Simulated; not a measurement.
Input file for the unnamed code:

Unnamed-code input:
```yaml
crystal:
  lattice:
    - [4.9179, 0.0, 0.0]
    - [0.0, 4.94534, 0.0]
    - [0.0, 0.0, 5.12887]
  atoms:
    - { symbol: Ta, position: [0.26748, 0.24144, 0.03301] }
    - { symbol: Ta, position: [0.73252, 0.74144, 0.96699] }
    - { symbol: Ta, position: [0.26748, 0.74144, 0.46699] }
    - { symbol: Ta, position: [0.73252, 0.24144, 0.53301] }
    - { symbol: N, position: [0.07135, 0.37927, 0.36787] }
    - { symbol: N, position: [0.92865, 0.87927, 0.63213] }
    - { symbol: O, position: [0.07135, 0.87927, 0.13213] }
    - { symbol: O, position: [0.92865, 0.37927, 0.86787] }
    - { symbol: N, position: [0.46012, 0.49229, 0.73395] }
    - { symbol: N, position: [0.53988, 0.99229, 0.26605] }
    - { symbol: O, position: [0.46012, 0.99229, 0.76605] }
    - { symbol: O, position: [0.53988, 0.49229, 0.23395] }
kpoints:
  mp_grid: { grid: [5, 5, 5] }
basis: { xc_grid: 2 }
hamiltonian:
  xc: pbe
  pseudopotentials: { paw: { folder: ./paw }, kind: paw }
scf:
  occupations: { method: gaussian, width: 0.05 }
relax:
  f_tol: 0.02
  max_steps: 150
  cell: {}
output: { eigenvalues: true }
```

Output (shortened):

```
Relaxation: its limit of steps is 150 (relax.max_steps)
Pseudopotentials: kind: paw
Pseudopotential: Ta, paw, valence charge 13
Pseudopotential: N, paw, valence charge 5
Pseudopotential: O, paw, valence charge 6
Functional definition: PBE
Crystal: 12 atoms, lattice volume = 124.738 Å³
Basis set: ecut = 420 eV, 2429 PW (Γ), exchange–correlation on 72×72×72 points (8 copies of the dense FFT grid, shifted against one another)
Bands: 60, of which v1, the nominal top of the filled ones, is band 48 counted from 1 (47 counted from 0)
Symmetry: 2 space group operations
Space group: P21 (ITA 4), of the structure as read, at distance tolerance 5.0e-5 Å
k-points: 39 of 125 (time reversal used)
Initial density: superposition of atomic densities (chi_scale 0.1, normalization cell, long waves kept (reshape's long-wave potential 0.03 eV rms))
Initial wavefunctions: pseudopotential atomic-orbital guess
Eigensolver: davidson
Functional: x = pbe(κ = 0.804, μ = 0.2195149727645171), c = pbe(β = 0.06672455060314922)
all-band conjugate gradients solve this SCF's bands
SCF 1 converged in 10 iterations: F = -43549.554760 eV  dr2 = 4.02e-8
relax step   1: F+E_penalty+E_count = -43549.55475965 eV  Δ(F+E_penalty+E_count) = +0.000e0 eV  max|allowed force component| = 1.324e0 eV/Å  Δτ_max = 0.0000 Å  P = +6.386 GPa  Ω = 124.738 Å³  (10 SCF iters, dr2 threshold 1.00e-7 eV, accepted)
density extrapolation: transplant  |δρ|_rms = 6.432e-2 e/Å³  SAD shift = 1.387e-1 e/Å³
Crystal: 12 atoms, lattice volume = 127.675 Å³
Basis set: ecut = 420 eV, 2511 PW (Γ), exchange–correlation on 72×72×72 points (8 copies of the dense FFT grid, shifted against one another)
Initial density: handed on by an earlier stage of this run
Initial wavefunctions: those handed on with the density
SCF 2 converged in 7 iterations: F = -43549.892400 eV  dr2 = 7.14e-7
relax step   2: F+E_penalty+E_count = -43549.89240021 eV  Δ(F+E_penalty+E_count) = -3.376e-1 eV  max|allowed force component| = 5.780e-1 eV/Å  Δτ_max = 0.0901 Å  P = -1.034 GPa  Ω = 127.675 Å³  energy of the carried Pulay correction = -7.354e-3 eV  (7 SCF …
density extrapolation: transplant  |δρ|_rms = 6.318e-2 e/Å³  SAD shift = 5.263e-2 e/Å³
Crystal: 12 atoms, lattice volume = 127.761 Å³
Basis set: ecut = 420 eV, 2523 PW (Γ), exchange–correlation on 72×72×72 points (8 copies of the dense FFT grid, shifted against one another)
SCF 3 converged in 6 iterations: F = -43549.960675 eV  dr2 = 8.43e-7
relax step   3: F+E_penalty+E_count = -43549.96067526 eV  Δ(F+E_penalty+E_count) = -6.828e-2 eV  max|allowed force component| = 2.705e-1 eV/Å  Δτ_max = 0.0361 Å  P = -0.914 GPa  Ω = 127.761 Å³  energy of the carried Pulay correction = -7.569e-3 eV  (6 SCF …
density extrapolation: transplant  |δρ|_rms = 6.345e-2 e/Å³  SAD shift = 7.035e-2 e/Å³
Crystal: 12 atoms, lattice volume = 127.106 Å³
Basis set: ecut = 420 eV, 2491 PW (Γ), exchange–correlation on 72×72×72 points (8 copies of the dense FFT grid, shifted against one another)
SCF 4 converged in 7 iterations: F = -43549.984342 eV  dr2 = 1.93e-7
relax step   4: F+E_penalty+E_count = -43549.98434189 eV  Δ(F+E_penalty+E_count) = -2.367e-2 eV  max|allowed force component| = 2.104e-1 eV/Å  Δτ_max = 0.0363 Å  P = +0.763 GPa  Ω = 127.106 Å³  energy of the carried Pulay correction = -5.943e-3 eV  (7 SCF …
density extrapolation: transplant  |δρ|_rms = 6.382e-2 e/Å³  SAD shift = 6.829e-2 e/Å³
Crystal: 12 atoms, lattice volume = 127.433 Å³
Basis set: ecut = 420 eV, 2495 PW (Γ), exchange–correlation on 72×72×72 points (8 copies of the dense FFT grid, shifted against one another)
SCF 5 converged in 6 iterations: F = -43549.985226 eV  dr2 = 1.18e-6
relax step   5: F+E_penalty+E_count = -43549.98522582 eV  Δ(F+E_penalty+E_count) = -8.839e-4 eV  max|allowed force component| = 2.181e-1 eV/Å  Δτ_max = 0.0471 Å  P = -0.172 GPa  Ω = 127.433 Å³  energy of the carried Pulay correction = -6.756e-3 eV  (6 SCF …
density extrapolation: transplant  |δρ|_rms = 6.352e-2 e/Å³  SAD shift = 4.337e-2 e/Å³
Crystal: 12 atoms, lattice volume = 127.348 Å³
Basis set: ecut = 420 eV, 2497 PW (Γ), exchange–correlation on 72×72×72 points (8 copies of the dense FFT grid, shifted against one another)
SCF 6 converged in 6 iterations: F = -43549.992824 eV  dr2 = 2.64e-7
relax step   6: F+E_penalty+E_count = -43549.99282393 eV  Δ(F+E_penalty+E_count) = -7.598e-3 eV  max|allowed force component| = 7.658e-2 eV/Å  Δτ_max = 0.0300 Å  P = -0.074 GPa  Ω = 127.348 Å³  energy of the carried Pulay correction = -6.546e-3 eV  (6 SCF …
density extrapolation: transplant  |δρ|_rms = 6.361e-2 e/Å³  SAD shift = 1.369e-2 e/Å³
Crystal: 12 atoms, lattice volume = 127.285 Å³
SCF 7 converged in 5 iterations: F = -43549.994706 eV  dr2 = 2.06e-7
relax step   7: F+E_penalty+E_count = -43549.99470637 eV  Δ(F+E_penalty+E_count) = -1.882e-3 eV  max|allowed force component| = 2.036e-2 eV/Å  Δτ_max = 0.0098 Å  P = -0.035 GPa  Ω = 127.285 Å³  energy of the carried Pulay correction = -6.388e-3 eV  (5 SCF …
density extrapolation: transplant  |δρ|_rms = 6.363e-2 e/Å³  SAD shift = 2.008e-3 e/Å³
Crystal: 12 atoms, lattice volume = 127.270 Å³
SCF 8 converged in 5 iterations: F = -43549.994813 eV  dr2 = 1.09e-8
relax step   8: F+E_penalty+E_count = -43549.99481341 eV  Δ(F+E_penalty+E_count) = -1.070e-4 eV  max|allowed force component| = 5.862e-3 eV/Å  Δτ_max = 0.0013 Å  P = +0.008 GPa  Ω = 127.270 Å³  energy of the carried Pulay correction = -6.353e-3 eV  (5 SCF …
Crystal: 12 atoms, lattice volume = 127.270 Å³
Initial wavefunctions: pseudopotential atomic-orbital guess (no wavefunctions were taken with the density)
SCF 9 converged in 6 iterations: F = -43550.002462 eV  dr2 = 4.70e-11
relax step   9: F+E_penalty+E_count = -43550.00246244 eV  Δ(F+E_penalty+E_count) = -7.649e-3 eV  max|allowed force component| = 5.956e-3 eV/Å  Δτ_max = 0.0000 Å  P = +0.115 GPa  Ω = 127.270 Å³  stress off target by 1.65e-1 GPa  SCF on the basis re-selected at …
density extrapolation: transplant  |δρ|_rms = 6.362e-2 e/Å³  SAD shift = 1.199e-3 e/Å³
Crystal: 12 atoms, lattice volume = 127.330 Å³
SCF 10 converged in 5 iterations: F = -43550.002342 eV  dr2 = 1.08e-8
relax step  10: F+E_penalty+E_count = -43550.00234184 eV  Δ(F+E_penalty+E_count) = +1.206e-4 eV  max|allowed force component| = 2.644e-3 eV/Å  Δτ_max = 0.0006 Å  P = -0.022 GPa  Ω = 127.330 Å³  energy of the carried Pulay correction = -1.487e-4 eV  (5 SCF …
Crystal: 12 atoms, lattice volume = 127.330 Å³
SCF 11 converged in 5 iterations: F = -43550.002506 eV  dr2 = 4.71e-11
relax step  11: F+E_penalty+E_count = -43550.00250589 eV  Δ(F+E_penalty+E_count) = -1.641e-4 eV  max|allowed force component| = 2.652e-3 eV/Å  Δτ_max = 0.0000 Å  P = -0.021 GPa  Ω = 127.330 Å³  stress off target by 4.38e-2 GPa  SCF on the basis re-selected at …
SCF converged after 5 iterations
Stability not checked: this state was not tested for a lower state beside it, because too few of the mixer's solves of this state at the end of the SCF gave a …
Free energy (F): -43550.002506 eV
Harris-Foulkes:  -43550.002506 eV  (|F-HF|=7.28e-11)
Internal energy: -43550.002506 eV  (E = F + TS)
E sigma→0 (E₀):  -43550.002506 eV
Fermi energy:    14.866130 eV
--- Per-component energies (eV) ---
  E_band       = -465.264607
  E_kinetic    = 2743.689648
  E_local      = -4218.638150  (includes V_loc(G=0)·N_el)
  E_nonlocal   = 310.654122
  E_hartree    = 1481.038881
  E_xc         = -1805.036055
  E_vxc        = -1596.125222  (∫ρ·V_xc dr)
  E_paw        = -34382.072507  (= ΣΔE_a)
  E_vpaw       = -666.929781  (= ΣTr[D̂ρ^β])
  E_aug_tail   = 0.007001  (compensation charges beyond the density's cutoff)
  E_ewald      = -7679.645445
  E_smearing   =  0.000000  (= −TS)
  E_closure    = 0.000000  (closes the sum)
  Σ components = -43550.002506   (vs F -43550.002506, Δ=0.00e0)
--- Forces (eV/Å), atoms counted from 1 ---
  atom   1  Ta    -0.00249108    -0.00094219    -0.00180557
  atom   2  Ta     0.00249108    -0.00094219     0.00180557
  atom   3  Ta    -0.00091602    -0.00005434     0.00003119
  atom   4  Ta     0.00091602    -0.00005434    -0.00003119
  atom   5  N      0.00127534     0.00175582    -0.00129340
  atom   6  N     -0.00127534     0.00175582     0.00129340
  atom   7  O      0.00101160    -0.00042688     0.00000532
  atom   8  O     -0.00101160    -0.00042688    -0.00000532
  atom   9  N      0.00046188    -0.00084442    -0.00265162
  atom  10  N     -0.00046188    -0.00084442     0.00265162
  atom  11  O      0.00014963     0.00051293     0.00039533
  atom  12  O     -0.00014963     0.00051293    -0.00039533
  max |Σ_I F_I| component: 1.83e-6 eV/Å
--- Stress (GPa, compression-positive) ---
       -0.018636       0.000000      -0.016072
        0.000000      -0.011128       0.000000
       -0.016072       0.000000      -0.033491
  P = ⅓ Tr σ = -0.0211 GPa (-0.211 kbar)
  The stress holds the Pulay correction. Without it, at fixed plane waves, as pw.x and ABINIT print it: P = -0.4214 GPa
  The stress includes an estimate of the error left by incomplete SCF convergence (largest component  0.0000 GPa; it does not cover the PAW one-centre terms).
--- Band table (eV; the first three rows and the last of 39) ---
  k-point 0: bands = ["-54.5415", "-54.5327", "-54.2118", "-54.2048", "-21.2405", "-21.1589", "-21.0500", "-21.0257", "-20.9715", "-20.8782", "-20.7594", "-20.7399", "-20.7148", "-20.6777", "-20.6036", "-20.5952", "-5.4374", "-4.6424", "-3.8014", "-3.6836", …
  k-point 1: bands = ["-54.5414", "-54.5328", "-54.2118", "-54.2048", "-21.2318", "-21.1542", "-21.0515", "-21.0147", "-20.9659", "-20.8794", "-20.7672", "-20.7443", "-20.7174", "-20.6910", "-20.6048", "-20.5976", "-5.3391", "-4.6660", "-3.8179", "-3.6949", …
  k-point 2: bands = ["-54.5413", "-54.5328", "-54.2119", "-54.2048", "-21.2166", "-21.1469", "-21.0536", "-21.0004", "-20.9470", "-20.8839", "-20.7850", "-20.7521", "-20.7217", "-20.7119", "-20.6069", "-20.6011", "-5.1230", "-4.7579", "-3.8478", "-3.7143", …
  k-point 38: bands = ["-54.5380", "-54.5361", "-54.2088", "-54.2079", "-21.2145", "-21.1888", "-21.0326", "-21.0236", "-20.9311", "-20.9152", "-20.7628", "-20.7514", "-20.7095", "-20.7014", "-20.6082", "-20.5953", "-4.9387", "-4.7995", "-3.8658", "-3.7731", …
  band table: 60 of 60 bands, residual norms ≤ 1.0e-3 eV
--- Relaxed structure (9 steps of the walk, 9 accepted, 2 SCFs on fresh bases) ---
  F+E_penalty+E_count = -43550.00250589 eV   max|allowed force component| = 2.652e-3 eV/Å   (the final SCF, on the basis selected at the relaxed cell)
to start a new deck from the relaxed geometry:
  cell:  # Å, volume = 127.3305 Å³
    - [4.912449448793417, 0.0, 0.04445746988145812]
    - [0.0, 5.005826135541565, 0.0]
    - [0.04636462383352937, 0.0, 5.178377259667896]
  atoms:
    - { symbol: Ta, position: [0.27833963536799283, 0.25444530359579876, 0.04865332016802813] }
    - { symbol: Ta, position: [0.7216603646320069, 0.7544453035957988, 0.9513466798319719] }
    - { symbol: Ta, position: [0.2602584477036824, 0.7452503814148523, 0.469780406689472] }
    - { symbol: Ta, position: [0.7397415522963176, 0.2452503814148524, 0.5302195933105279] }
    - { symbol: N, position: [0.07388909842008427, 0.37889335680375097, 0.3657443712416584] }
    - { symbol: N, position: [0.9261109015799157, 0.8788933568037508, 0.6342556287583416] }
    - { symbol: O, position: [0.0706526294430435, 0.8629908962437343, 0.125895627417473] }
    - { symbol: O, position: [0.9293473705569566, 0.3629908962437342, 0.8741043725825272] }
    - { symbol: N, position: [0.46132800128849505, 0.49286028416481215, 0.7368067318518126] }
    - { symbol: N, position: [0.538671998711505, 0.9928602841648124, 0.2631932681481875] }
    - { symbol: O, position: [0.4434452738904409, 0.9915597777770514, 0.7700968652552606] }
    - { symbol: O, position: [0.556554726109559, 0.49155977777705145, 0.22990313474473945] }
```

Cost: roughly 10 core-minutes on shared cores.

Space group P2_1. The start of the workflow was typed in or built on a structure type; neither database checked (COD, Materials Project) lists it. COD files the formula under space group No. 12, 14, 191, so this cell is another polymorph or a model. Its standing as an ambient phase is unchecked. The PBE relaxation kept the symmetry of its start; whether a distortion lowers the energy is not shown. The run is not spin-polarised. Scalar-relativistic: spin–orbit coupling is off unless named, which matters more the heavier the elements.

Potentials: the earlier of the program's two PAW sets.

The unnamed code is a plane-wave DFT program.
